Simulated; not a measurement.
TlCl:
```
CELL_PARAMETERS angstrom
      2.04743    -5.79284     0.00000
      2.04743     5.79284     0.00000
      0.00000     0.00000     4.56829
ATOMIC_POSITIONS crystal
  Tl 0.39123 0.60877 0.75000
  Tl 0.60877 0.39123 0.25000
  Cl 0.85885 0.14115 0.25000
  Cl 0.14115 0.85885 0.75000
```

This is the LDA-relaxed structure. Tensor components refer to the Cartesian frame of this cell.

Problem. All from DFT-LDA with PAW potentials, unless another level is named. Predict the Bader charges.

Solution. Tl +0.64, Cl -0.64 e.

Problem. Next, the electronic dielectric constant ε∞ (DFPT)?

Solution. 5.41 (xx), 5.97 (yy), 6.40 (zz).

Problem. Give the Born charges (a third of the trace).

Solution. Tl +2.08, Cl -2.08 e.

Space group Cmcm. The first step of the workflow began from a Materials Project structure, measured or hypothetical; the Crystallography Open Database copy checked does not list it. COD files the formula under space group No. 221, so this cell is another polymorph or a model. Whether it is the stable phase at ambient conditions was not checked. The cell was relaxed with LDA under the symmetry of its start; its stability against distortions is not shown here. No dispersion correction was used. Spin–orbit coupling is left out wherever it is not named.

Potentials: the later of the program's two PAW sets.
